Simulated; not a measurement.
# ScIr3: computed property card

ScIr3 in space group I4/mmm (No. 139; Ir on 2b, Ir on 4d, Sc on 2a), a = b = 3.9321 Å, c = 7.8360 Å, α = β = γ = 90.00°; the cell used has 4 atoms.

Space group I4/mmm (No. 139); conventional cell a = 3.932 Å, b = 3.932 Å, c = 7.836 Å, α = 90.00°, β = 90.00°, γ = 90.00°.

Method: r²SCAN in a plane-wave PAW code. Geometry: relaxed at this level of theory. Other levels are named where they apply.

Cell and energy:

- Volume per atom: 15.14 Å³
- Density: 17.04 g/cm³
- Formation energy from the elements (no fitted shifts): -0.54 eV/atom

Electronic structure:

- Electronic character: metallic (no gap)
- Density of states at the Fermi level: 0.85 states/eV per atom (mean over ±0.08 eV)

Mechanics:

Bulk modulus (Birch–Murnaghan fit): 261 GPa
Pressure derivative B′: 4.7

Charges:

* **Bader charges**: Ir -0.59 to -0.44, Sc +1.63 e

The cell is a constructed one: a structure type filled with these elements; neither database checked (COD, Materials Project) lists it. Its standing as an ambient phase is unchecked. The r²SCAN relaxation kept the symmetry of its start; its stability against distortions is not shown here. No spin polarisation was allowed. Axis ratios of metals converge slowly with the k-mesh, so a and c are less sure than the volume. The references are the lowest solids computed at this level, not always the standard phases. Scalar-relativistic: spin–orbit coupling is off unless named, which matters more the heavier the elements.

Potentials: the earlier of the program's two PAW sets. The files were generated under PBE; for other functionals the program regenerates the frozen cores, and for LDA and PBEsol the local potential too.
